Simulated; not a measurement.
Data sheet: Co2SiB2 (DFT)

Co2SiB2:
```yaml
crystal:
  lattice:
    - [1.48617, -5.18009, 0.00000]
    - [1.48617, 5.18009, 0.00000]
    - [0.00000, 0.00000, 2.72195]
  atoms:
    - { symbol: Si, position: [0.00000, 0.00000, 0.00000] }
    - { symbol: Co, position: [0.36425, 0.63575, 0.50000] }
    - { symbol: Co, position: [0.63575, 0.36425, 0.50000] }
    - { symbol: B, position: [0.20588, 0.79412, 0.00000] }
    - { symbol: B, position: [0.79412, 0.20588, 0.00000] }
```

Space group Cmmm (No. 65); conventional cell a = 2.972 Å, b = 10.360 Å, c = 2.722 Å, α = β = γ = 90.00°.

Method: r²SCAN in a plane-wave PAW code. Geometry: relaxed at this level of theory. Other levels are named where they apply.

**Cell and energy**

```
Quantity                                                        Value
-----------------------------------------------------  --------------
Volume per atom                                               8.38 Å³
Density                                                    6.64 g/cm³
Formation energy from the elements (no fitted shifts)  -0.068 eV/atom
```

**Electronic structure**

```
Quantity                                                                    Result
------------------------------------  --------------------------------------------
Electronic character                                             metallic (no gap)
Density of states at the Fermi level  0.41 states/eV per atom (mean over ±0.08 eV)
```

**Magnetism**

```
Item                                              Result
--------------  ----------------------------------------
Magnetic order  non-magnetic (starting moments vanished)
```

**Mechanics**

```
Item                                   Result
----------------------------------  ---------
Bulk modulus (Birch–Murnaghan fit)  2680 kbar
Pressure derivative B′                    4.6
```

**Charges**

```
Property                               Value
-------------  -----------------------------
Bader charges  Si +0.74, Co +0.12, B -0.48 e
```

The start of the workflow was typed in or built on a structure type; neither database checked (COD, Materials Project) lists it. Whether it is the stable phase at ambient conditions was not checked. The cell was relaxed with r²SCAN under the symmetry of its start; its stability against distortions is not shown here. The workflow began spin-polarised and lost its moments. The references are the lowest solids computed at this level, not always the standard phases.

Potentials: the earlier of the program's two PAW sets. The files were generated under PBE; for other functionals the program regenerates the frozen cores, and for LDA and PBEsol the local potential too.
